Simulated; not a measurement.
hypothetical YbSi₂ (fluorite)

```xyz
3
Lattice="0.0000 3.2159 3.2159 3.2159 0.0000 3.2159 3.2159 3.2159 0.0000" Properties=species:S:1:pos:R:3 pbc="T T T"
Yb     0.0000     0.0000     0.0000
Si     1.6080     1.6080     1.6080
Si     4.8239     4.8239     4.8239
```

Scan: atom 1 (Yb, nearest neighbour Si at 2.785 Å; its periodic images, 4.5 Å or more away, move with it) is displaced along Cartesian [110], direction (0.707, 0.707, 0.000) in Cartesian axes, by s. The other atoms stay.

All values below come from r2SCAN (plane waves to 500 eV, PAW, scalar-relativistic). k mesh 10×10×10 (Γ-centred), Fermi-Dirac smearing 0.05 eV. The energy includes the smearing's −TS. With partly filled bands, energies and forces of such displacements shift with the k mesh and the smearing. The PAW data are the program's earlier set. YbSi2 is run without spin polarisation. YbSi2 was placed on the fluorite prototype; in this space group it isn't among the measured cells at hand, so it is a hypothetical phase, unless it forms under other conditions. YbSi2 was relaxed with its symmetry unable to fall. The f-shell state is unchecked: a lower one may exist. ΔE is measured from the undisplaced structure. The last digit holds for this mesh only.

```
s (Å)   ΔE (meV/cell)
------  -------------
-0.560         1639.3
-0.448         1009.0
-0.336          548.6
-0.224          237.5
-0.112           58.4
0.000             0.0
0.112            58.4
0.224           237.5
0.336           548.6
0.448          1009.0
0.560          1639.3
```

Task: What force constant k = d²E/ds² at s = 0 does the table give?

Result: 9.3 eV/Å². It is the second difference of the nearest points, corrected with the next pair.

Task: With k = 9.26 eV/Å² from the forces, is the well harmonic out to s = 0.560 Å?

Result: ½ks² = 1452 meV/cell against the computed 1639 meV/cell, so the well is stiffer than harmonic there.

(For displaced atoms, the force is minus the slope of the energy, and its curvature is a force constant, which sets phonon frequencies.)
